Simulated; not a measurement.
MgO in space group P4_2/mnm (No. 136; Mg on 4g, O on 4f) at seven volumes, r²SCAN in a plane-wave PAW code, shape and atoms relaxed at each. One row is withheld.

```tsv
V (Å³/atom)	P (GPa)	gap on the k-mesh (eV)
11.254	?	?
11.625	7.63	4.45
11.996	3.62	4.31
12.367	0.00	4.17
12.738	-3.18	4.03
13.109	-5.99	3.89
13.480	-8.42	3.76
```

Fit the shown pressures and predict the withheld one.

P = (3/2)B₀(x^(7/2) − x^(5/2))[1 + (3/4)(B′ − 4)(x − 1)] with x = (V₀/V)^(2/3). Least squares on the six rows gives V₀ = 12.367 Å³/atom, B₀ = 112 GPa, B′ = 3.13. At V = 11.254, x = 1.0649 and P = 12.22 GPa. The run itself gave 11.62 GPa.

Do the same for the gap.

A parabola in y = ln(V/V₀) gives E_g = 4.17 + (-4.6)y + (-1)y² eV; at y = -0.0943 that is 4.59 eV. The run gave 4.58 eV.

The start of the workflow was typed in or built on a structure type; neither database checked (COD, Materials Project) lists it. It is not the phase usual at ambient conditions (space group No. 225). The r²SCAN relaxation kept the symmetry of its start; its stability against distortions is not shown here.

Potentials: the earlier of the program's two PAW sets. The files were generated under PBE; for other functionals the program regenerates the frozen cores, and for LDA and PBEsol the local potential too.
